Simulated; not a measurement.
MnF₂ (rutile, space group No. 136) at seven volumes, the unnamed program at the PBEsol level (PAW), shape and atoms relaxed at each. One row is withheld.

```csv
V (Å³/atom),P (GPa),gap on the k-mesh (eV)
11.694,?,?
12.080,6.65,1.90
12.465,3.04,1.98
12.851,-0.01,2.04
13.236,-2.56,2.04
13.622,-4.65,2.03
14.007,-6.30,2.00
```

Q: Fit the shown pressures and predict the withheld one.

A: P = (3/2)B₀(x^(7/2) − x^(5/2))[1 + (3/4)(B′ − 4)(x − 1)] with x = (V₀/V)^(2/3). Least squares on the six rows gives V₀ = 12.847 Å³/atom, B₀ = 92.0 GPa, B′ = 5.29. At V = 11.694, x = 1.0647 and P = 11.10 GPa. The run itself gave 10.91 GPa.

Q: Do the same for the gap.

A: A parabola in y = ln(V/V₀) gives E_g = 2.03 + (1.1)y + (-17)y² eV; at y = -0.0940 that is 1.78 eV. The run gave 1.82 eV.

Space group P4_2/mnm (rutile). Symmetry was held in the PBEsol relaxation, as lowered by the spin order; of distortions, only those at the zone centre were tested. Spin order of the final state: antiferromagnetic, chosen from 5 collinear starts compared on coarse meshes (ties went to the first, and starts can fall back to one state), not a proven ground state. No Hubbard U is applied.

Potentials: the later of the program's two PAW sets.
